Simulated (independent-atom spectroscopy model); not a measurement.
Simulated ion backscattering from a thin film (Rutherford cross sections with L'Ecuyer screening, mean atomic weights, no energy loss or resonances); ideal resolution, and atoms about as light as the ion give no peak. Conditions: 2 MeV ⁴He ions, scattering angle 165°.

Task: Every element of the compound shows at least one peak. Which elements are present, and in what ratio?

```
energy (keV)  relative intensity
         512                0.86
         629                 1.2
        1688               100.0
```

In this model the signal per atom, relative to the largest, is 0.0172 for the peak at 512, 0.0250 for the peak at 629, 1.00 for the peak at 1688.

Result: Nb₂CN. Assignments: 512 C, 629 N, 1688 Nb. Intensity over signal per atom gives C 0.86/0.0172 ≈ 50, N 1.2/0.0250 ≈ 50, Nb 100.0/1.00 ≈ 100, in the ratio 1 : 1 : 2.
